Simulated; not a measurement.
Q: HgBr in space group I4/mmm (No. 139; Hg on 4e, Br on 4e) is relaxed with r²SCAN+D4 (plane waves, PAW). What lattice parameters of the conventional cell result?

A: a = 4.668 Å, c = 11.264 Å.

Q: Give the free coordinates with the occupied sites.

A: In one choice of origin and axes:

```json
[
 {"atom": "Hg", "site": "4e", "symmetry": "4mm", "x": "0.0000", "y": "0.0000", "z": "0.1145"},
 {"atom": "Br", "site": "4e", "symmetry": "4mm", "x": "0.0000", "y": "0.0000", "z": "0.3433"}
]
```

Q: Is it a metal or does it have a gap at this level?

A: A gap of 2.33 eV, indirect.

The first step of the workflow began from a Materials Project structure, measured or hypothetical; the Crystallography Open Database files this formula in space group No. 139, but the cells were not matched. Whether it is the stable phase at ambient conditions was not checked. The r²SCAN+D4 relaxation kept the symmetry of its start; its stability against distortions is not shown here. Spin–orbit coupling is left out wherever it is not named.

Potentials: the later of the program's two PAW sets.
